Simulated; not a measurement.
ZnGa3N3O:
```yaml
crystal:
  lattice:
    - [3.21970, 0.00000, 0.00000]
    - [-1.60985, 2.78835, 0.00000]
    - [0.00000, 0.00000, 10.50231]
  atoms:
    - { symbol: Ga, position: [0.66667, 0.33333, 0.00632] }
    - { symbol: N, position: [0.66667, 0.33333, 0.18820] }
    - { symbol: Ga, position: [0.00000, 0.00000, 0.25444] }
    - { symbol: N, position: [0.00000, 0.00000, 0.43594] }
    - { symbol: Ga, position: [0.66667, 0.33333, 0.50273] }
    - { symbol: N, position: [0.66667, 0.33333, 0.68548] }
    - { symbol: Zn, position: [0.00000, 0.00000, 0.72529] }
    - { symbol: O, position: [0.00000, 0.00000, 0.95134] }
```

Relaxed with PBEsol. Special points in fractions of this cell's reciprocal vectors: Γ (0.000, 0.000, 0.000); M (0.500, 0.000, 0.000); K (0.333, 0.333, 0.000); A (0.000, 0.000, 0.500); L (0.500, 0.000, 0.500); H (0.333, 0.333, 0.500).

**Question.** List the band energies nearest the Fermi level at these points for the unnamed program at the PBEsol with spin–orbit coupling level (PAW).

**Answer.** In eV from the Fermi level; about four levels below and three above (degenerate sets whole), none deeper than 8.9 eV; points with the same levels are listed once.

```json
[
 {"k": "Γ", "below": "-1.82 -1.82 -1.40 -1.40", "above": "0.44 0.44 0.47 0.47"},
 {"k": "M", "below": "-2.43 -2.43 -1.34 -1.34", "above": "1.46 1.46 2.48 2.48"},
 {"k": "K", "below": "-3.05 -3.04 -2.18 -2.17", "above": "3.12 3.12 3.68"},
 {"k": "A", "below": "-1.81 -1.81 -0.59 -0.59", "above": "0.44 0.44 0.47 0.47"},
 {"k": "L", "below": "-2.33 -2.33 -1.35 -1.35", "above": "1.36 1.36 2.38 2.38"},
 {"k": "H", "below": "-3.38 -3.37 -2.25 -2.25", "above": "3.18 3.18 3.55"}
]
```

Space group P3m1. The start of the workflow was typed in or built on a structure type; neither database checked (COD, Materials Project) lists it. Its standing as an ambient phase is unchecked. Symmetry was held in the PBEsol relaxation; whether a distortion lowers the energy is not shown.

Potentials: the earlier of the program's two PAW sets. The files were generated under PBE; for other functionals the program regenerates the frozen cores, and for LDA and PBEsol the local potential too.
